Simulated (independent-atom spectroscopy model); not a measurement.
Data sheet for Zr₃Al₃C₅ from an independent-atom model

Density 5.137 g/cm³ (from a DFT-relaxed cell); formula mass 415 g/mol; mass fractions Zr 66.0 %, Al 19.5 %, C 14.5 %.

**Core-loss edges.** Simulated for a thin specimen: atoms × partial cross section (first Born approximation, Dirac-Hartree-Slater continuum), single scattering, no white lines or giant resonances. Listed are K, p, d and f edges from 35 to 3200 eV; where a pair is split by more than 0.35 of the window only the lower edge is given, and overlap of windows is ignored.

Conditions: 200 keV beam, collection semi-angle 20 mrad, window 200 eV.

```csv
edge (eV),assignment,relative intensity,cross section (b)
72,"Al L2,3",100.0,163000
179,"Zr M4,5",46.8,76300
284,C K,8.6,8440
330,"Zr M2,3",5.0,8220
1559,Al K,0.16,265
2223,Zr L3,0.14,229
```

**X-ray optical constants.** Computed refractive index n = 1 − δ + iβ (Henke tables, independent atoms, no near-edge structure). The attenuation length counts photoabsorption alone, and no critical angle is given where β exceeds 0.3 δ.

```tsv
hν (eV)	δ	β	attenuation length (μm)	critical angle (°)
91.84	3.333e-02	1.531e-02	0.0701	–
213	6.171e-03	5.693e-03	0.0814	–
320	4.390e-03	4.432e-03	0.0696	–
493	2.974e-03	1.639e-03	0.122	–
676.8	1.792e-03	6.313e-04	0.231	–
1253.6	5.419e-04	8.062e-05	0.976	1.89
1740	2.725e-04	4.224e-05	1.34	1.34
2860	1.122e-04	2.699e-05	1.28	0.858
6403.8	2.386e-05	1.424e-06	10.8	0.396
9251.7	1.132e-05	3.577e-07	29.8	0.273
17479.3	3.032e-06	3.206e-08	176	0.141
```

The total electron density is 1.41 per Å³.

**Photoelectron survey.** Simulated without chemical shifts from Dirac-Slater cross sections, dipole angular factors and TPP-2M paths; analyser transmission is flat. The TPP-2M gap parameter is set to 0, which shortens the paths if the solid is an insulator. Listed are full shells bound by more than 14 eV, with kinetic energy above 150 eV and area above 1 % of the strongest (a doublet is listed only if both partners pass the cuts on binding and kinetic energy, and then whole if its stronger partner passes 1 %); Auger lines and the 2s levels of N, O and F are left out, and shallow levels are bands in real solids.

Conditions: photon energy 1486.7 eV, 90° between source and analyser.

```
binding energy (eV)  assignment  relative intensity
               18.0        C 2s                 1.9
               27.1    Zr 4p3/2                16.0
               28.5    Zr 4p1/2                 8.3
               50.6       Zr 4s                 9.0
               72.6       Al 2p                10.6
              117.8       Al 2s                17.8
              178.8    Zr 3d5/2                80.5
              181.1    Zr 3d3/2                55.6
              284.2        C 1s                35.2
              329.8    Zr 3p3/2               100.0
              343.5    Zr 3p1/2                50.7
              430.3       Zr 3s                41.2
```

**Photon attenuation.** Computed as the mass-weighted sum of elemental attenuation coefficients from the Elam tables.

| hν (keV) | μ/ρ (cm²/g) | half-value layer (mm) | photo (%) | coherent (%) | incoherent (%) |
| --- | --- | --- | --- | --- | --- |
| 5.65 | 255.7 | 0.00528 | 99.0 | 1.0 | 0.0 |
| 8.55 | 83.41 | 0.0162 | 97.7 | 2.2 | 0.1 |
| 30 | 16.66 | 0.0810 | 97.0 | 2.2 | 0.8 |
| 38.4 | 8.554 | 0.158 | 95.5 | 3.0 | 1.5 |
| 59.54 | 2.604 | 0.518 | 90.2 | 4.8 | 5.1 |
| 100 | 0.6925 | 1.95 | 74.5 | 7.3 | 18.3 |
| 200 | 0.1893 | 7.13 | 35.1 | 7.5 | 57.4 |
| 300 | 0.1228 | 11.0 | 16.8 | 5.3 | 77.9 |
| 356 | 0.1074 | 12.6 | 11.9 | 4.4 | 83.7 |
| 661.7 | 0.07404 | 18.2 | 3.5 | 1.9 | 94.6 |
